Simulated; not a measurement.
Energy landscape near a CdTe structure

The calculation used DFT PBE, scalar-relativistic, plane waves, PAW.

Settings: cutoff 420 eV, Γ-centred mesh 9×9×6 on the computed 4-atom cell, Gaussian smearing of 0.05 eV; no spin polarisation.

Reference cell:

```
CELL_PARAMETERS angstrom
4.63327 0.00000 0.00000
-2.31663 4.01253 0.00000
0.00000 0.00000 7.60243
ATOMIC_POSITIONS crystal
Cd 0.33333 0.66667 0.00036
Cd 0.66667 0.33333 0.50036
Te 0.33333 0.66667 0.37464
Te 0.66667 0.33333 0.87464
```

Each variant moves atoms of this cell by the vectors given, if any (Å), and then applies a symmetric strain (tensor components, Cartesian axes). The reference cell isn't relaxed at this level. Energies are per atom at zero smearing, counted from the lowest variant. Pressure is positive in compression.

1. strain (xx yy zz yz xz xy, %) 2.56 -1.21 -8.32 0.00 0.00 3.27; moves: Cd1 (0.012, 0.007, 0.026); Cd2 (-0.012, -0.007, 0.026); Te3 (0.013, 0.007, -0.026); Te4 (-0.013, -0.007, -0.026)
2. strain (xx yy zz yz xz xy, %) 5.54 5.54 -0.46 0.00 0.00 0.00; moves: Cd1 (0.000, 0.000, 0.250); Cd2 (0.000, 0.000, 0.250); Te3 (0.000, 0.000, -0.250); Te4 (0.000, 0.000, -0.250)
3. strain (xx yy zz yz xz xy, %) -4.20 -4.20 -1.20 0.00 0.00 0.00; moves: Cd1 (0.000, 0.000, -0.100); Cd2 (0.000, 0.000, -0.100); Te3 (0.000, 0.000, 0.100); Te4 (0.000, 0.000, 0.100)
4. strain (xx yy zz yz xz xy, %) -0.39 -0.39 -6.39 0.00 0.00 0.00; moves: Cd1 (0.000, 0.000, -0.060); Cd2 (0.000, 0.000, -0.060); Te3 (0.000, 0.000, 0.060); Te4 (0.000, 0.000, 0.060)

```
result  ΔE (meV/atom) P (GPa) largest force (eV/Å) gap on mesh (eV)
     A           86.5     7.11                  0.94              1.15
     B          537.1     5.10                  5.71              0.51
     C            0.0     4.38                  0.02              0.84
     D          106.8     6.22                  1.63              0.90
```

Which variant gave which result?

A is 3, B is 2, C is 4, D is 1.

Spin-orbit coupling is left out, which matters for the bands of heavy elements. An odd mesh misses points on the zone edge, so a gap read on it can be too wide.

This wurtzite form isn't the usual stable structure of the compound.

Time and hardware: 4 timed runs behind this (PBE single point; inputs of 4 atoms) took 29 to 60 s of wall time each, on one thread (processor not recorded). The program was a development build.
